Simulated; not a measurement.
A starting guess for PbS:

```
CELL_PARAMETERS angstrom
      4.18965     0.00000     0.00000
      0.00000     4.18965     0.00000
      0.00000     0.00000     7.37716
ATOMIC_POSITIONS crystal
  Pb 0.00000 0.50000 0.00000
  Pb 0.50000 0.00000 0.50000
  S  0.00000 0.00000 0.25000
  S  0.00000 0.00000 0.75000
```

What pressure does DFT-PBE with PAW potentials find here?

2.7 GPa.

Cell and atoms are relaxed under the start's symmetry. What changes?

The volume grows by 3.7 % and the energy changes by -37 meV/atom; space group P4_2/mmc. Structure at the end of this first relaxation, on a coarse k-mesh:
```
CELL_PARAMETERS angstrom
      4.11629     0.00000     0.00000
      0.00000     4.11629     0.00000
      0.00000     0.00000     7.92660
ATOMIC_POSITIONS crystal
  Pb 0.00000 0.50000 0.00000
  Pb 0.50000 0.00000 0.50000
  S  0.00000 0.00000 0.25000
  S  0.00000 0.00000 0.75000
```

The cell is a constructed one: a structure type filled with these elements; neither database checked (COD, Materials Project) lists it. It is not the phase usual at ambient conditions (space group No. 225). Symmetry was held in the PBE relaxation; its stability against distortions is not shown here. Scalar-relativistic: spin–orbit coupling is off unless named, which matters more the heavier the elements.

Potentials: the later of the program's two PAW sets.
